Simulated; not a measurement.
**Formation energy of CrB-type ThCd**

Computed with an electronic-structure code (plane waves, PAW, 420 eV cutoff): PBEsol, scalar-relativistic, no spin polarisation, Γ-centred 10×10×8 mesh, 0.05 eV Gaussian smearing; PAW files: the program's generated set soft_2.

The start was a prototype's sites filled with these elements, not a measured cell.

The structure is orthorhombic, space group Cmcm (No. 63). Conventional cell: a = 3.455 Å, b = 12.744 Å, c = 4.821 Å, α = 90.00°, β = 90.00°, γ = 90.00°. Th (site symmetry m2m) is surrounded by 7 Cd at 3.29 to 3.46 Å and 6 Th at 3.46 to 3.55 Å. Around Cd (site symmetry m2m) lie 2 Cd at 2.88 Å and 4 Th at 3.29 Å. (Neighbours are counted to 15 % beyond the shortest distance.)

The elements were computed in their standard states with the same datasets, cutoff and functional (metals past bismuth relaxed, though not below 94.5 % of their measured volumes, the rest of the way estimated from pressure and bulk modulus). Absolute energies hang on the potentials; compare differences alone.

Energy of the relaxed cell (4 atoms, smearing extrapolated to zero): -42480.722 eV. Elements, in eV/atom: Th -13056.138, Cd -8184.065.

Task: What is the formation energy?

Result: [-42480.722 − (2 × -13056.138 + 2 × -8184.065)] / 4 = -0.08 eV/atom, or -8 kJ per mole of atoms.

The value is for 0 K, without zero-point energy. A negative value shows stability against the elements alone, not against other compounds or structures.

These numbers lack spin–orbit coupling.

Time and hardware: the PBEsol single point behind this (4 atoms in its input) took 38 s of wall time on 4 threads (processor not recorded). The program was a development build.
